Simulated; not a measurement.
Task: Each is relaxed and computed with DFT-r²SCAN with PAW potentials. Which is the only metal?
A) Si3Ge, P-4m2 (Si on 2g, Si on 1a, Ge on 1c)
B) LaGe2Pd2, I4/mmm (La on 2a, Ge on 4e, Pd on 4d)
C) SiGe, Pmma (Si on 2e, Ge on 2f)
D) La2O3, La2O3 or Ni2Al3 type

Result: B, LaGe2Pd2, I4/mmm (La on 2a, Ge on 4e, Pd on 4d). LaGe2Pd2: metal; SiGe: gap 0.58 eV (indirect); La2O3: gap 4.23 eV (indirect); Si3Ge: gap 0.56 eV (indirect). Typed or built starts, not in the databases checked: SiGe, Pmma (Si on 2e, Ge on 2f); Si3Ge, P-4m2 (Si on 2g, Si on 1a, Ge on 1c). Standing as an ambient phase not checked: LaGe2Pd2, I4/mmm (La on 2a, Ge on 4e, Pd on 4d). All cells were relaxed under the symmetry of their starts (and spin orders); stability against distortions was not tested throughout. Rows with no word on spin ran without spin polarisation. Scalar-relativistic: spin–orbit coupling is off unless named, which matters more the heavier the elements.

Potentials: the earlier of the program's two PAW sets. The files were generated under PBE; for other functionals the program regenerates the frozen cores, and for LDA and PBEsol the local potential too.
